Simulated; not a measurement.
Clean, relaxed (101) surface of Ti2O, space group P-3m1 (No. 164) (top face towards +c; atoms held fixed, by place in the list: 1, 2, 3, 4, 5, 6):

```xyz
12
Lattice="2.9790 0.0000 0.0000 -1.4895 5.4540 0.0000 0.0000 0.0000 24.1243" Properties=species:S:1:pos:R:3 pbc="T T T"
Ti    1.4895    5.1407    8.5000
O     1.4895    1.2203    8.6527
Ti    0.0000    2.7540    8.8053
Ti    1.4895    0.9070   10.7730
O     0.0000    2.4406   10.9257
Ti    1.4895    3.9743   11.0783
Ti    0.0010    2.1173   13.0359
O     1.4901    3.6483   13.1687
Ti    0.0010    5.1631   13.3755
Ti    1.4903    3.5271   15.2349
O     0.0029    4.9798   15.6438
Ti    0.0038    0.9530   15.5127
```

All numbers below come from an electronic-structure code, DFT PBE, scalar-relativistic, plane waves, PAW. Cutoff 420 eV; k points 10×6×1 on the computed 12-atom cell (Γ-centred); Gaussian smearing, width 0.10 eV; no spin polarisation. A dipole correction removes the field between periodic images along c.

O (atom) is put at the hollow (Ti-Ti-Ti) at (0.67, 0.33) site, one adsorbate per 16.2 Å², and relaxed. E_ads counts from the clean slab and the free adsorbate (spin-polarised where it has unpaired electrons); negative means bound. Heights count from the highest slab atom after relaxation. Bonded neighbours lie within 1.25 times the sum of covalent radii (1.35 for H) and, on that scale, within 12 % of the closest. With the adsorbate the cell is lengthened along c to keep the vacuum.

Problem. How strongly does it bind, and where does its anchoring atom end?

Solution. -8.84 eV; at (0.67, 0.35), 3 bonded neighbours (Ti).

Problem. How high does its anchoring atom sit over the highest slab atom, and what is the shortest contact with the surface?

Solution. 0.83 Å; O–Ti 1.90 Å.

Problem. The clean face has a work function of 3.49 eV. How does the adsorbate change it?

Solution. By +0.19 eV.

Each end is the local minimum or symmetric point that its start leads to. The slab is only 7.1 Å thick, so the energies aren't converged with thickness.

Spin polarisation was left out, and a magnetic state may lie lower.

Wall times, where recorded: PBE cell relaxation (3 atoms), 66 s on one thread of Intel Xeon Platinum 8259CL (Skylake/Cascade Lake); PBE single point, 5.6 min on one thread (processor not recorded); PBE relaxation (3 runs, 12 to 13 atoms), 7.9 to 19 min each on 2 threads of AMD EPYC 7R43 (Zen 3). Launch command of the longest: `dft run input.yaml --threads 2 --pin off --max-ram 5120MiB --backend cpu --events-out ev --progress --plain --runs-dir out`. The times give a sense of scale, and aren't a controlled comparison. Some hosts were shared, and the program was a development build.
